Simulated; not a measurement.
LaFeO3 (cubic perovskite, Pm-3m) at seven volumes, PBEsol (plane waves, PAW), scaled uniformly. One row is withheld.

```
V (Å³/atom)  P (GPa)
-----------  -------
10.013         22.30
10.343         13.95
10.673          6.16
11.003          0.00
11.333             ?
11.663         -8.77
11.993        -12.53
```

Q: Fit the shown pressures and predict the withheld one.

A: P = (3/2)B₀(x^(7/2) − x^(5/2))[1 + (3/4)(B′ − 4)(x − 1)] with x = (V₀/V)^(2/3). Least squares on the six rows gives V₀ = 11.016 Å³/atom, B₀ = 183 GPa, B′ = 5.25. At V = 11.333, x = 0.9813 and P = -4.82 GPa. The run itself gave -4.81 GPa. So close a match is partly luck: the fit puts zero pressure at 11.016 Å³/atom, while the table has it at 11.003, so the curve doesn't pass exactly through the rows.

The workflow started from an entry of the Crystallography Open Database (COD), which files this formula under 3 space groups. Whether it is the stable phase at ambient conditions was not checked. The PBEsol relaxation kept the symmetry of its start; its stability against distortions is not shown here. Spin order of the final state: ferromagnetic, chosen from 4 collinear starts compared on coarse meshes (ties went to the first, and starts can fall back to one state), not the order of real LaFeO3, which is a G-type antiferromagnet with high-spin Fe³⁺. The runs at all volumes started from about 2.4 μB on Fe, well below the high-spin moment. The fitted V₀, B₀ and B′ belong to this ferromagnetic cubic cell, not to the real material. No Hubbard U is applied. Spin–orbit coupling is left out wherever it is not named.

Potentials: the later of the program's two PAW sets.
